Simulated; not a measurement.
Problem. RuS2 in space group Pa-3 (No. 205; Ru on 4a, S on 8c) is relaxed with plane-wave PAW LDA. What lattice parameters of the conventional cell result?

Solution. a = 5.550 Å.

Problem. Give the free coordinates with the occupied sites.

Solution. In one choice of origin and axes:

```tsv
atom	site	symmetry	x	y	z
Ru	4a	.-3.	0.0000	0.0000	0.0000
S	8c	.3.	0.3861	0.3861	0.3861
```

Problem. Is it a metal or does it have a gap at this level?

Solution. A gap of 0.45 eV, indirect.

The cell was relaxed with LDA under the symmetry of its start. The run is not spin-polarised. Spin–orbit coupling is left out wherever it is not named.

Potentials: the later of the program's two PAW sets.
